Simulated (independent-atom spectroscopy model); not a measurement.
**X-ray reflectivity of Ti / SrTiO₃**

Model calculation of the specular X-ray reflectivity by Parratt recursion with Névot-Croce roughness and Henke factors; no beam divergence or background; θ is the grazing angle of incidence, not 2θ. Photon energy 8047.8 eV; layers from the top.

```
 layer  density (g/cm³)  thickness (nm)  roughness of its top (nm)
    Ti             4.23            3.27                       0.79
SrTiO₃             5.12       substrate                       0.61
```

```
θ (°)  log₁₀ R
  0.1    -0.02
 0.15    -0.04
  0.2    -0.05
 0.25    -0.08
  0.3    -0.17
 0.35    -0.97
  0.4    -1.49
 0.45    -1.88
  0.5    -2.21
 0.55    -2.50
  0.6    -2.75
 0.65    -2.97
  0.7    -3.16
 0.75    -3.31
  0.8    -3.44
 0.85    -3.55
  0.9    -3.65
 0.95    -3.74
    1    -3.83
 1.05    -3.92
  1.1    -4.02
 1.15    -4.12
  1.2    -4.23
 1.25    -4.35
  1.3    -4.47
 1.35    -4.61
  1.4    -4.75
 1.45    -4.90
  1.5    -5.06
 1.55    -5.23
  1.6    -5.42
 1.65    -5.61
  1.7    -5.83
 1.75    -6.06
  1.8    -6.32
 1.85    -6.59
  1.9    -6.89
 1.95    -7.18
    2    -7.43
 2.05    -7.55
```

The reflectivity stays below one half from 0.35° on. Away from its ends the grid shows no minima deeper than 0.02 in log₁₀ R, and log₁₀ R is -7.6 at 2.05°.
